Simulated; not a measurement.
W2C:
```
CELL_PARAMETERS angstrom
      3.04921     0.00000     0.00000
     -1.52461     2.64069     0.00000
      0.00000     0.00000     4.65449
ATOMIC_POSITIONS crystal
  C  0.00000 0.00000 0.00000
  W  0.33333 0.66667 0.25365
  W  0.66667 0.33333 0.74635
```

Relaxed with r²SCAN.

Q: Map the electron localisation function on the plane through (0.000, 0.000, 0.000) spanned by u = [0, 0, 1] and v = [1, -1, 0] in lattice vectors, from DFT-r²SCAN with PAW potentials.

A: x is the fraction of u, y of v (the angle between them is 90°; rows are the nearest grid lines); atoms in the plane: C at (0.00, 0.00), W at (0.25, 0.33), W at (0.75, 0.67).
```
|016997543333333345799610|
|137997543333333335799731|
|679986443444432223589986|
|999975444455432112357999|
|676544456665323577753346|
|344434456775336899996323|
|223334467764248985799522|
|122234567764258830179721|
|112234567764359820179721|
|122233456764348963589621|
|233222234665337999998422|
|332211223455434789874223|
|322478987434554322112233|
|224899999733566432222332|
|126985369843467654332221|
|127971028953467765432211|
|127971038852467765432221|
|225997589842467764433322|
|323699998633577654434443|
|643357775323566654445676|
|999753211234554444579999|
|689985322234444344689976|
|137997533333333345799731|
|016997543333333345799610|
```
Scale: ten equal steps from 0.017 (start of '0') to 0.753 (end of '9'), in the order '0123456789'; x runs from 0.000 to 1.00, y from 0.000 (bottom) to 1.00 (top).

The density is the valence pseudo-density with augmentation charge, so density and ELF within about 1 Å of a nucleus are not all-electron values.

Space group P-3m1. Symmetry was held in the r²SCAN relaxation; of distortions, only those at the zone centre were tested. No spin polarisation was allowed. Scalar-relativistic: spin–orbit coupling is off unless named, which matters more the heavier the elements.

Potentials: the later of the program's two PAW sets.
